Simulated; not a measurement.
TiO2 in space group Pbcn (No. 60; Ti on 4c, O on 8d) at seven volumes, PBE (plane waves, PAW), shape and atoms relaxed at each. One row is withheld.

```
V (Å³/atom)  P (GPa)  gap on the k-mesh (eV)
-----------  -------  ----------------------
9.529          23.23                    2.91
9.843          14.32                    2.80
10.157             ?                       ?
10.471          0.01                    2.62
10.785         -5.42                    2.55
11.099         -9.63                    2.52
11.414        -12.55                    2.54
```

**Question.** Fit the shown pressures and predict the withheld one.

**Answer.** P = (3/2)B₀(x^(7/2) − x^(5/2))[1 + (3/4)(B′ − 4)(x − 1)] with x = (V₀/V)^(2/3). Least squares on the six rows gives V₀ = 10.468 Å³/atom, B₀ = 190 GPa, B′ = 5.76. At V = 10.157, x = 1.0203 and P = 6.25 GPa. The run itself gave 6.58 GPa.

**Question.** Do the same for the gap.

**Answer.** A parabola in y = ln(V/V₀) gives E_g = 2.61 + (-2.1)y + (13)y² eV; at y = -0.0302 that is 2.69 eV. The run gave 2.70 eV.

This is a known high-pressure phase of the composition, computed here at the pressures of the table, for a static lattice. The cell was relaxed with PBE under the symmetry of its start; its stability against distortions is not shown here. The run is not spin-polarised.

Potentials: the later of the program's two PAW sets.
